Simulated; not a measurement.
A run. Input:

Input:
```yaml
crystal:
  lattice:
    - [1.8528003527, -4.9094856766, 0.0]
    - [1.8528003527, 4.9094856766, 0.0]
    - [0.0, 0.0, 3.7178394877]
  atoms:
    - { symbol: Zr, position: [0.6453430898, 0.3546569102, 0.75] }
    - { symbol: Zr, position: [0.3546569102, 0.6453430898, 0.25] }
    - { symbol: Si, position: [0.9213744209, 0.0786255791, 0.75] }
    - { symbol: Si, position: [0.0786255791, 0.9213744209, 0.25] }
kpoints:
  mp_grid: { grid: [17, 17, 16] }
hamiltonian:
  xc: lda
  pseudopotentials: { kind: paw }
scf:
  occupations: { method: fermi_dirac, width: 0.1 }
elastic: { mode: relaxed_ion, stencil: two_point, amplitude: 0.005, f_tol: 0.0005 }
```

Output (shortened):

```
Pseudopotential: Zr, paw, valence charge 12
Pseudopotential: Si, paw, valence charge 4
Functional definition: SPW92
Crystal: 4 atoms, lattice volume = 67.637 Å³
Basis set: ecut = 420 eV, 1343 PW (Γ)
Bands: 20, of which v1, the nominal top of the filled ones, is band 16 counted from 1 (15 counted from 0)
Symmetry: 8 space group operations
Space group: Cmcm (ITA 63), of the structure as read, at distance tolerance 4.1e-5 Å
k-points: 729 of 4624
SCF 1 converged in 10 iterations: F = -9376.353775 eV  dr2 = 6.42e-15
relax step   1: F+E_penalty+E_count = -9376.35377519 eV  Δ(F+E_penalty+E_count) = +0.000e0 eV  max|allowed force component| = 1.380e-2 eV/Å  Δτ_max = 0.0000 Å  (10 SCF iters, accepted)
Crystal: 4 atoms, lattice volume = 67.637 Å³
SCF 2 converged in 10 iterations: F = -9376.353721 eV  dr2 = 3.06e-15
relax step   2: F+E_penalty+E_count = -9376.35372135 eV  Δ(F+E_penalty+E_count) = +5.384e-5 eV  max|allowed force component| = 3.268e-2 eV/Å  Δτ_max = 0.0032 Å  (10 SCF iters, rejected (line search))
Crystal: 4 atoms, lattice volume = 67.637 Å³
SCF 3 converged in 8 iterations: F = -9376.353791 eV  dr2 = 9.19e-15
relax step   3: F+E_penalty+E_count = -9376.35379085 eV  Δ(F+E_penalty+E_count) = -1.566e-5 eV  max|allowed force component| = 3.603e-3 eV/Å  Δτ_max = 0.0010 Å  (8 SCF iters, accepted)
Crystal: 4 atoms, lattice volume = 67.637 Å³
SCF 4 converged in 6 iterations: F = -9376.353792 eV  dr2 = 1.10e-14
relax step   4: F+E_penalty+E_count = -9376.35379180 eV  Δ(F+E_penalty+E_count) = -9.572e-7 eV  max|allowed force component| = 1.809e-5 eV/Å  Δτ_max = 0.0003 Å  (6 SCF iters, accepted)
Crystal: 4 atoms, lattice volume = 67.637 Å³
SCF 5 converged in 4 iterations: F = -9376.353792 eV  dr2 = 3.41e-14
Crystal: 4 atoms, lattice volume = 67.299 Å³
Basis set: ecut = 420 eV, 1339 PW (Γ)
SCF 6 converged in 10 iterations: F = -9376.352144 eV  dr2 = 2.18e-15
relax step   1: F+E_penalty+E_count = -9376.35214411 eV  Δ(F+E_penalty+E_count) = +0.000e0 eV  max|allowed force component| = 2.429e-2 eV/Å  Δτ_max = 0.0000 Å  (10 SCF iters, accepted)
Crystal: 4 atoms, lattice volume = 67.299 Å³
SCF 7 converged in 8 iterations: F = -9376.352220 eV  dr2 = 2.90e-15
relax step   2: F+E_penalty+E_count = -9376.35221988 eV  Δ(F+E_penalty+E_count) = -7.577e-5 eV  max|allowed force component| = 1.156e-4 eV/Å  Δτ_max = 0.0021 Å  (8 SCF iters, accepted)
Crystal: 4 atoms, lattice volume = 67.299 Å³
SCF 8 converged in 2 iterations: F = -9376.352220 eV  dr2 = 1.24e-15
Crystal: 4 atoms, lattice volume = 67.975 Å³
SCF 9 converged in 9 iterations: F = -9376.352717 eV  dr2 = 5.55e-14
relax step   1: F+E_penalty+E_count = -9376.35271721 eV  Δ(F+E_penalty+E_count) = +0.000e0 eV  max|allowed force component| = 2.352e-2 eV/Å  Δτ_max = 0.0000 Å  (9 SCF iters, accepted)
Crystal: 4 atoms, lattice volume = 67.975 Å³
SCF 10 converged in 8 iterations: F = -9376.352790 eV  dr2 = 2.71e-15
relax step   2: F+E_penalty+E_count = -9376.35279030 eV  Δ(F+E_penalty+E_count) = -7.309e-5 eV  max|allowed force component| = 4.622e-4 eV/Å  Δτ_max = 0.0020 Å  (8 SCF iters, accepted)
Crystal: 4 atoms, lattice volume = 67.975 Å³
SCF 11 converged in 2 iterations: F = -9376.352790 eV  dr2 = 1.16e-15
[...]
k-points: 1305 of 4624
SCF 39 converged in 9 iterations: F = -9376.353229 eV  dr2 = 2.79e-15
relax step   1: F+E_penalty+E_count = -9376.35322906 eV  Δ(F+E_penalty+E_count) = +0.000e0 eV  max|allowed force component| = 3.477e-2 eV/Å  Δτ_max = 0.0000 Å  (9 SCF iters, accepted)
Crystal: 4 atoms, lattice volume = 67.637 Å³
SCF 40 converged in 7 iterations: F = -9376.353320 eV  dr2 = 1.71e-14
relax step   2: F+E_penalty+E_count = -9376.35331966 eV  Δ(F+E_penalty+E_count) = -9.060e-5 eV  max|allowed force component| = 2.354e-3 eV/Å  Δτ_max = 0.0027 Å  (7 SCF iters, accepted)
Crystal: 4 atoms, lattice volume = 67.637 Å³
SCF 41 converged in 6 iterations: F = -9376.353320 eV  dr2 = 1.91e-14
relax step   3: F+E_penalty+E_count = -9376.35332004 eV  Δ(F+E_penalty+E_count) = -3.831e-7 eV  max|allowed force component| = 4.361e-4 eV/Å  Δτ_max = 0.0002 Å  (6 SCF iters, accepted)
Crystal: 4 atoms, lattice volume = 67.637 Å³
SCF 42 converged in 2 iterations: F = -9376.353320 eV  dr2 = 8.61e-15
Crystal: 4 atoms, lattice volume = 67.637 Å³
SCF 43 converged in 9 iterations: F = -9376.353229 eV  dr2 = 2.70e-15
relax step   1: F+E_penalty+E_count = -9376.35322906 eV  Δ(F+E_penalty+E_count) = +0.000e0 eV  max|allowed force component| = 3.477e-2 eV/Å  Δτ_max = 0.0000 Å  (9 SCF iters, accepted)
Crystal: 4 atoms, lattice volume = 67.637 Å³
SCF 44 converged in 7 iterations: F = -9376.353319 eV  dr2 = 2.05e-14
relax step   2: F+E_penalty+E_count = -9376.35331924 eV  Δ(F+E_penalty+E_count) = -9.017e-5 eV  max|allowed force component| = 2.429e-3 eV/Å  Δτ_max = 0.0027 Å  (7 SCF iters, accepted)
Crystal: 4 atoms, lattice volume = 67.637 Å³
SCF 45 converged in 6 iterations: F = -9376.353320 eV  dr2 = 1.83e-14
relax step   3: F+E_penalty+E_count = -9376.35331986 eV  Δ(F+E_penalty+E_count) = -6.205e-7 eV  max|allowed force component| = 1.309e-3 eV/Å  Δτ_max = 0.0002 Å  (6 SCF iters, accepted)
Crystal: 4 atoms, lattice volume = 67.637 Å³
SCF 46 converged in 5 iterations: F = -9376.353320 eV  dr2 = 4.33e-14
relax step   4: F+E_penalty+E_count = -9376.35332007 eV  Δ(F+E_penalty+E_count) = -2.086e-7 eV  max|allowed force component| = 2.962e-5 eV/Å  Δτ_max = 0.0002 Å  (5 SCF iters, accepted)
Crystal: 4 atoms, lattice volume = 67.637 Å³
SCF 47 converged in 2 iterations: F = -9376.353320 eV  dr2 = 1.71e-14
SCF converged after 4 iterations
Stability not checked: this state was not tested for a lower state beside it, because too few of the mixer's solves of this state at the end of the SCF gave a …
Free energy (F): -9376.353792 eV
Harris-Foulkes:  -9376.353792 eV  (|F-HF|=3.64e-12)
Internal energy: -9376.316460 eV  (E = F + TS)
E sigma→0 (E₀):  -9376.335126 eV
Entropy (-TS):   -0.037332 eV (-9.333 meV/atom)
Fermi energy:    13.972969 eV
--- Per-component energies (eV) ---
  E_band       = -131.300732
  E_kinetic    = 758.819299
  E_local      = -1311.068691  (includes V_loc(G=0)·N_el)
  E_nonlocal   = 221.776489
  E_hartree    = 427.895670
  E_xc         = -436.673290
  E_vxc        = -483.437031  (∫ρ·V_xc dr)
  E_paw        = -6671.002874  (= ΣΔE_a)
  E_vpaw       = -173.182198  (= ΣTr[D̂ρ^β])
  E_aug_tail   = 0.000057  (compensation charges beyond the density's cutoff)
  E_ewald      = -2366.972584
  E_core_change = 0.909463  (= ΣΔE_core)
  E_smearing   = -0.037332  (= −TS)
  E_closure    = 0.000000  (closes the sum)
  Σ components = -9376.353792   (vs F -9376.353792, Δ=0.00e0)
--- Forces (eV/Å), atoms counted from 1 ---
  atom   1  Zr     0.00000000    -0.00001784     0.00000000
  atom   2  Zr     0.00000000     0.00001784     0.00000000
  atom   3  Si     0.00000000     0.00001016     0.00000000
  atom   4  Si     0.00000000    -0.00001016     0.00000000
  max |Σ_I F_I| component: 0.00e0 eV/Å
--- Stress (GPa, compression-positive) ---
        0.129624       0.000000       0.000000
        0.000000      -0.013735       0.000000
        0.000000       0.000000       0.041301
  P = ⅓ Tr σ = 0.0524 GPa (0.524 kbar)
--- Band table (eV; the first three rows and the last of 729) ---
  k-point 0: bands = ["-34.4849", "-34.3979", "-12.8470", "-12.6676", "-12.6338", "-12.5020", "-12.4121", "-12.3877", "2.4670", "6.9829", "10.6198", "11.2898", "11.4202", "11.5715", "13.1733", "14.5006", "14.5023", "15.1473", "15.5078", "16.0973"]
  k-point 1: bands = ["-34.4838", "-34.3984", "-12.8424", "-12.6719", "-12.6319", "-12.5026", "-12.4208", "-12.3910", "2.5132", "7.0050", "10.6550", "10.7863", "11.5454", "11.8468", "13.1080", "14.1898", "14.4698", "15.1878", "15.7526", "16.0369"]
  k-point 2: bands = ["-34.4804", "-34.4000", "-12.8288", "-12.6840", "-12.6264", "-12.5045", "-12.4457", "-12.4008", "2.6508", "7.0582", "10.1889", "10.7562", "11.4751", "12.2369", "12.9117", "13.6379", "14.4132", "15.3053", "15.9674", "16.1023"]
  k-point 728: bands = ["-34.4330", "-34.4330", "-12.9014", "-12.9014", "-12.5520", "-12.5520", "-12.4046", "-12.4046", "5.4332", "5.4332", "9.2105", "9.2105", "12.0272", "12.0272", "12.6770", "12.6770", "14.6277", "14.6277", "15.5104", "15.5104"]
--- Elastic constants: 6 strain directions × 2 members + reference (group order 8) ---
  dense FFT box of the reference and of every strained cell: 36×36×25
  strains applied: 11, 22, 33, 23, 13, 12; error gains …
  reference relaxed by the batch: 4 steps …
  largest displacement 1.1e-3 Å; the constants are those of the deck's cell at these positions:
  atoms:
    - { symbol: Zr, position: [0.6452338120722445, 0.35476618792775577, 0.7499999999999999] }
    - { symbol: Zr, position: [0.35476618792775577, 0.6452338120722445, 0.24999999999999997] }
    - { symbol: Si, position: [0.9213164929101891, 0.07868350708981109, 0.7499999999999999] }
    - { symbol: Si, position: [0.07868350708981109, 0.9213164929101891, 0.24999999999999997] }
  C = ∂σ_k/∂η_j (tension-positive GPa; Voigt order 11 22 33 23 13 12):
       243.875     72.592    131.976      0.000      0.000      0.000
        72.445    360.755     70.692      0.000      0.000      0.000
       131.881     70.752    276.041      0.000      0.000      0.000
         0.000      0.000      0.000     83.389      0.000      0.000
         0.000      0.000      0.000      0.000    166.847      0.000
         0.000      0.000      0.000      0.000      0.000     89.437
  reference stress σ⁰ (GPa):     -0.130      0.014     -0.041      0.000      0.000      0.000
  moduli (Voigt/Reuss/Hill, GPa): K = 159.00/158.11/158.56   G = 108.30/95.82/102.06   E = 252.09   ν = 0.235
  mechanically stable: yes (min eigenvalue of sym C = 83.39 GPa)
  strain η (Voigt 11):  stress-route row diagonal C_11 = 243.88 GPa, energy-path curvature d²(F+E_count+ΔE)/dδ²/Ω₀ = 243.88 GPa
         δ    σ_11 (GPa)             F (eV)   n_scf  n_hpsi   n_pw
    -5.000e-3      -1.3651       -9376.3522199       2  140607   1339   relax 2 steps, max|allowed force component| 1.16e-4 eV/Å
     5.000e-3       1.0736       -9376.3527903       2  140628   1352   relax 2 steps, max|allowed force component| 4.62e-4 eV/Å
  strain η (Voigt 22):  stress-route row diagonal C_22 = 360.76 GPa, energy-path curvature d²(F+E_count+ΔE)/dδ²/Ω₀ = 360.73 GPa
         δ    σ_22 (GPa)             F (eV)   n_scf  n_hpsi   n_pw
    -5.000e-3      -1.8265       -9376.3518921       2  140687   1343   relax 3 steps, max|allowed force component| 3.66e-6 eV/Å
     5.000e-3       1.7811       -9376.3518856       2  140718   1343   relax 3 steps, max|allowed force component| 1.18e-5 eV/Å
  strain η (Voigt 33):  stress-route row diagonal C_33 = 276.04 GPa, energy-path curvature d²(F+E_count+ΔE)/dδ²/Ω₀ = 276.03 GPa
         δ    σ_33 (GPa)             F (eV)   n_scf  n_hpsi   n_pw
    -5.000e-3      -1.4451       -9376.3522310       2  140745   1338   relax 2 steps, max|allowed force component| 2.05e-4 eV/Å
     5.000e-3       1.3153       -9376.3524402       2  140549   1346   relax 2 steps, max|allowed force component| 4.07e-4 eV/Å
  strain η (Voigt 23):  stress-route row diagonal C_44 = 83.39 GPa, energy-path curvature d²(F+E_count+ΔE)/dδ²/Ω₀ = 83.40 GPa
         δ    σ_23 (GPa)             F (eV)   n_scf  n_hpsi   n_pw
    -5.000e-3      -0.4169       -9376.3533524       2  238998   1343   relax 5 steps, max|allowed force component| 2.41e-6 eV/Å
     5.000e-3       0.4170       -9376.3533523       2  238647   1343   relax 2 steps, max|allowed force component| 4.41e-4 eV/Å
  strain η (Voigt 13):  stress-route row diagonal C_55 = 166.85 GPa, energy-path curvature d²(F+E_count+ΔE)/dδ²/Ω₀ = 166.89 GPa
         δ    σ_13 (GPa)             F (eV)   n_scf  n_hpsi   n_pw
    -5.000e-3      -0.8342       -9376.3529117       2  238619   1343   relax 1 steps, max|allowed force component| 4.68e-4 eV/Å
     5.000e-3       0.8342       -9376.3529117       2  238877   1343   relax 1 steps, max|allowed force component| 4.68e-4 eV/Å
  strain η (Voigt 12):  stress-route row diagonal C_66 = 89.44 GPa, energy-path curvature d²(F+E_count+ΔE)/dδ²/Ω₀ = 89.47 GPa
         δ    σ_12 (GPa)             F (eV)   n_scf  n_hpsi   n_pw
    -5.000e-3      -0.4472       -9376.3533200       2  252546   1342   relax 3 steps, max|allowed force component| 4.36e-4 eV/Å
     5.000e-3       0.4472       -9376.3533201       2  252593   1342   relax 4 steps, max|allowed force component| 2.96e-5 eV/Å
```

Cost: about 28 core-minutes (a rough figure) on shared cores.

The first step of the workflow began from a Materials Project structure, measured or hypothetical; the Crystallography Open Database files this formula in space group No. 63, but the cells were not matched. Whether it is the stable phase at ambient conditions was not checked. The cell was relaxed with LDA under the symmetry of its start; of distortions, only those at the zone centre were tested. No spin polarisation was allowed. As this level gives no gap, shear constants depend on the k-mesh and smearing (Fermi–Dirac, 0.1 eV here). Spin–orbit coupling is left out wherever it is not named.

Potentials: the later of the program's two PAW sets.

The program is a plane-wave DFT code.
